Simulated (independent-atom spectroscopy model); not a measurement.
# X-ray reflectivity of WO₃ / GaN

Calculated: specular X-ray reflectivity by Parratt recursion with Névot-Croce roughness and Henke factors; no beam divergence or background; θ is the grazing angle of incidence, not 2θ. Photon energy 6930.3 eV; layers from the top.

```
layer  density (g/cm³)  thickness (nm)  roughness of its top (nm)
  WO₃             6.43              41                       0.22
  GaN             6.15       substrate                       0.99
```

| θ (°) | log₁₀ R |
| --- | --- |
| 0.08 | -0.01 |
| 0.11 | -0.02 |
| 0.14 | -0.03 |
| 0.17 | -0.03 |
| 0.2 | -0.04 |
| 0.23 | -0.05 |
| 0.26 | -0.06 |
| 0.29 | -0.08 |
| 0.32 | -0.10 |
| 0.35 | -0.15 |
| 0.38 | -0.29 |
| 0.41 | -0.65 |
| 0.44 | -0.91 |
| 0.47 | -1.15 |
| 0.5 | -1.33 |
| 0.53 | -1.44 |
| 0.56 | -1.63 |
| 0.59 | -1.73 |
| 0.62 | -1.81 |
| 0.65 | -1.96 |
| 0.68 | -2.07 |
| 0.71 | -2.11 |
| 0.74 | -2.21 |
| 0.77 | -2.33 |
| 0.8 | -2.38 |
| 0.83 | -2.42 |
| 0.86 | -2.53 |
| 0.89 | -2.62 |
| 0.92 | -2.65 |
| 0.95 | -2.70 |
| 0.98 | -2.80 |
| 1.01 | -2.86 |
| 1.04 | -2.88 |
| 1.07 | -2.94 |
| 1.1 | -3.02 |
| 1.13 | -3.07 |
| 1.16 | -3.09 |
| 1.19 | -3.15 |
| 1.22 | -3.22 |
| 1.25 | -3.26 |
| 1.28 | -3.28 |
| 1.31 | -3.33 |
| 1.34 | -3.40 |
| 1.37 | -3.44 |
| 1.4 | -3.46 |
| 1.43 | -3.50 |
| 1.46 | -3.56 |
| 1.49 | -3.60 |
| 1.52 | -3.62 |
| 1.55 | -3.66 |

The reflectivity stays below one half from 0.41° on. Away from its ends the grid shows no minima deeper than 0.02 in log₁₀ R, and log₁₀ R is -3.7 at 1.55°.
